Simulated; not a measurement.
The relaxed structure here is a generated cell of GeS: the first start was made by placing the elements on the sites of a structure type, and the end was not matched to a known phase here, so it may be hypothetical.

A relaxed structure of GeS. The numbers are results of PBEsol (plane waves to 420 eV, PAW, scalar-relativistic), not measurements.

```xyz
4
Lattice="3.5463 0.0000 0.0000 -1.7732 3.0712 0.0000 0.0000 0.0000 7.7611" Properties=species:S:1:pos:R:3 pbc="T T T"
S      0.0000     2.0475     2.2806
S      1.7732     1.0237     6.1611
Ge     0.0000     0.0000     7.5180
Ge     0.0000     0.0000     3.6375
```

Task: Determine the symmetry and give the standard cell with its independent sites.

Result: Space group P6₃mc (No. 186); a = b = 3.5463 Å, c = 7.7611 Å, α = β = 90.00°, γ = 120.00°

| atom | site | symmetry | x | y | z |
|---|---|---|---|---|---|
| S | 2b | 3m. | 0.3333 | 0.6667 | 0.2938 |
| Ge | 2a | 3m. | 0.0000 | 0.0000 | 0.4687 |

This is the AFLOW prototype AB_hP4_186_b_a (B12, as in BN).

Task: Give the shortest distances between elements (the closest pairs, up to four, under 3.6 Å).

Result: Ge–S 2.46 Å; S–S 3.55 Å; Ge–Ge 3.55 Å.

```yaml
volume_per_atom: 21.13 Å³
band_gap: no gap (metallic)
Density of states at the Fermi level: about 0.14 states/eV/atom (0.05 eV Fermi–Dirac broadening, 15×15×6 k-mesh)
```

No spin polarisation in the result.

The run could not lose the symmetry of its start: the end is stationary, and may be a saddle point rather than a minimum.

It was reached from a disturbed copy of a P6₃/mmc (No. 194) cell (NiAs type), against which it lies -0.05 eV/atom.
